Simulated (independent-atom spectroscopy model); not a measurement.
# X-ray reflectivity of MoSe₂ / GaAs

Simulated: specular X-ray reflectivity by Parratt recursion with Névot-Croce roughness and Henke factors; no beam divergence or background; θ is the grazing angle of incidence, not 2θ. Photon energy 17479.3 eV; layers from the top.

| layer | density (g/cm³) | thickness (nm) | roughness of its top (nm) |
| --- | --- | --- | --- |
| MoSe₂ | 5.91 | 19.2 | 0.66 |
| GaAs | 5.32 | substrate | 0.5 |

(θ (°), log₁₀ R): (0.070, -0.02), (0.090, -0.03), (0.110, -0.05), (0.130, -0.08), (0.150, -0.29), (0.170, -0.92), (0.190, -1.33), (0.210, -1.51), (0.230, -1.77), (0.250, -2.05), (0.270, -2.22), (0.290, -2.31), (0.310, -2.46), (0.330, -2.67), (0.350, -2.85), (0.370, -2.93), (0.390, -3.00), (0.410, -3.13), (0.430, -3.32), (0.450, -3.47), (0.470, -3.53), (0.490, -3.58), (0.510, -3.70), (0.530, -3.88), (0.550, -4.02), (0.570, -4.07), (0.590, -4.11), (0.610, -4.21), (0.630, -4.39), (0.650, -4.55), (0.670, -4.60), (0.690, -4.62), (0.710, -4.71), (0.730, -4.89), (0.750, -5.07), (0.770, -5.13), (0.790, -5.13), (0.810, -5.20), (0.830, -5.37), (0.850, -5.58), (0.870, -5.67), (0.890, -5.65), (0.910, -5.70), (0.930, -5.86), (0.950, -6.10), (0.970, -6.23), (0.990, -6.20), (1.010, -6.22), (1.030, -6.36), (1.050, -6.62), (1.070, -6.81), (1.090, -6.78), (1.110, -6.76), (1.130, -6.87), (1.150, -7.14), (1.170, -7.41), (1.190, -7.40), (1.210, -7.33), (1.230, -7.40), (1.250, -7.66)

The reflectivity stays below one half from 0.17° on. Away from its ends the grid shows 3 minima deeper than 0.02 in log₁₀ R, and log₁₀ R is -7.7 at 1.25°.
